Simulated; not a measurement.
Each is relaxed and computed with an electronic-structure code at the PBE+D3(BJ) level (PAW). Which is the only one with a gap?
A) ZnC6, P6/mmm (C on 6j, Zn on 1b)
B) NaC8, P6/mmm (C on 6l, C on 2c, Na on 1b)
C) BN, P6/mmm (B on 1b, N on 1a)
D) BaC8, P6/mmm (C on 6l, C on 2c, Ba on 1b)

C, BN, P6/mmm (B on 1b, N on 1a). BN: gap 2.56 eV (indirect); NaC8: metal; BaC8: metal; ZnC6: metal. Constructed cells (metal atoms put between the carbon layers of graphite): NaC8, P6/mmm (C on 6l, C on 2c, Na on 1b); BaC8, P6/mmm (C on 6l, C on 2c, Ba on 1b); ZnC6, P6/mmm (C on 6j, Zn on 1b). The BN cell is hypothetical too: put on the sites of the HgO structure type, it relaxed to straight chains of alternating B and N, unlike the layers of ordinary hexagonal BN. All cells were relaxed under the symmetry of their starts (and spin orders); stability against distortions was not tested throughout. Scalar-relativistic: spin–orbit coupling is off unless named, which matters more the heavier the elements.

Potentials: the later of the program's two PAW sets.
